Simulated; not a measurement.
Gd:
```
CELL_PARAMETERS angstrom
     -1.97502     1.97502     1.97502
      1.97502    -1.97502     1.97502
      1.97502     1.97502    -1.97502
ATOMIC_POSITIONS crystal
  Gd 0.00000 0.00000 0.00000
```
Starting moments (μB, in the order of the atoms Gd): 7.6.

Relaxed with PBEsol.

Which orbitals make up the states near the Fermi level in PBEsol (plane waves, PAW)?

Within 0.5 eV of the Fermi level: Gd 4f 54 %, Gd 5d 41 %. Projections are on Löwdin-orthogonalised atomic valence shells; empty p or d shells of many metals are not among them.

Tabulate the density of states.

States/eV per cell of 1 atom, in 0.25 eV bins, energy from the Fermi level.

```csv
E (eV),total,Gd 4f,Gd 5d,Gd 6s
-5.30,0.00,0.00,0.00,0.00
-5.05,0.01,0.00,0.00,0.01
-4.80,1.04,1.00,0.00,0.03
-4.55,27.03,26.93,0.05,0.04
-4.30,0.06,0.01,0.00,0.05
-4.05,0.09,0.00,0.00,0.08
-3.80,0.12,0.00,0.01,0.10
-3.55,0.14,0.00,0.01,0.12
-3.30,0.17,0.00,0.02,0.14
-3.05,0.21,0.00,0.04,0.16
-2.80,0.28,0.00,0.08,0.18
-2.55,0.46,0.00,0.22,0.22
-2.30,0.55,0.00,0.30,0.22
-2.05,0.63,0.00,0.38,0.22
-1.80,0.78,0.00,0.53,0.22
-1.55,1.19,0.01,0.91,0.24
-1.30,1.02,0.01,0.80,0.18
-1.05,0.91,0.02,0.73,0.13
-0.80,1.01,0.04,0.84,0.11
-0.55,1.36,0.06,1.18,0.08
-0.30,1.86,0.09,1.68,0.04
-0.05,1.57,0.21,1.26,0.05
0.20,3.44,1.69,1.56,0.09
0.45,11.74,9.63,1.73,0.18
0.70,15.08,13.81,1.05,0.10
0.95,2.26,0.96,1.18,0.04
1.20,1.69,0.49,1.09,0.03
1.45,1.26,0.28,0.88,0.04
1.70,1.42,0.23,1.00,0.11
1.95,1.11,0.12,0.84,0.07
2.20,1.01,0.06,0.83,0.04
2.45,0.89,0.03,0.78,0.02
2.70,0.66,0.01,0.61,0.02
2.95,0.71,0.01,0.67,0.02
3.20,0.88,0.01,0.83,0.02
3.45,1.04,0.02,0.97,0.02
3.70,1.21,0.02,1.13,0.03
3.95,1.22,0.02,1.14,0.03
4.20,1.56,0.02,1.42,0.08
4.45,2.63,0.01,2.36,0.18
4.70,1.43,0.01,1.18,0.15
```

Space group Im-3m (bcc (W type)). The workflow started from an entry of the Crystallography Open Database (COD), which files this formula under 2 space groups. It is not the phase usual at ambient conditions (space group No. 194). Symmetry was held in the PBEsol relaxation. At this level the phase is mechanically unstable. The final state is ferromagnetic, chosen from 3 collinear starts compared on coarse meshes (ties went to the first, and starts can fall back to one state), not a proven ground state. Caveat: open 4f shells can settle in a state that is not the lowest. No Hubbard U is applied. Scalar-relativistic: spin–orbit coupling is off unless named, which matters more the heavier the elements.

Potentials: the later of the program's two PAW sets.
